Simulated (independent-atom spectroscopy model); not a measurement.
# X-ray reflectivity of Ta / GaAs

Calculated: specular X-ray reflectivity by Parratt recursion with Névot-Croce roughness and Henke factors; no beam divergence or background; θ is the grazing angle of incidence, not 2θ. Photon energy 8047.8 eV; layers from the top.

```tsv
layer	density (g/cm³)	thickness (nm)	roughness of its top (nm)
Ta	16.11	4.99	0.73
GaAs	5.32	substrate	0.84
```

(θ (°), log₁₀ R): (0.100, -0.02), (0.150, -0.02), (0.200, -0.04), (0.250, -0.05), (0.300, -0.07), (0.350, -0.17), (0.400, -0.27), (0.450, -0.38), (0.500, -0.51), (0.550, -0.66), (0.600, -0.84), (0.650, -1.04), (0.700, -1.27), (0.750, -1.52), (0.800, -1.81), (0.850, -2.14), (0.900, -2.51), (0.950, -2.93), (1.000, -3.31), (1.050, -3.42), (1.100, -3.33), (1.150, -3.24), (1.200, -3.20), (1.250, -3.21), (1.300, -3.26), (1.350, -3.34), (1.400, -3.46), (1.450, -3.60), (1.500, -3.76), (1.550, -3.95), (1.600, -4.17), (1.650, -4.42), (1.700, -4.68), (1.750, -4.95), (1.800, -5.19), (1.850, -5.35), (1.900, -5.42), (1.950, -5.44), (2.000, -5.46), (2.050, -5.50), (2.100, -5.56), (2.150, -5.65), (2.200, -5.76), (2.250, -5.89), (2.300, -6.05), (2.350, -6.22), (2.400, -6.41), (2.450, -6.62), (2.500, -6.83), (2.550, -7.05), (2.600, -7.27), (2.650, -7.47), (2.700, -7.63), (2.750, -7.78), (2.800, -7.90), (2.850, -8.01), (2.900, -8.13), (2.950, -8.25), (3.000, -8.38), (3.050, -8.53)

The reflectivity stays below one half from 0.45° on. Away from its ends the grid shows 1 minimum deeper than 0.02 in log₁₀ R, and log₁₀ R is -8.5 at 3.05°.
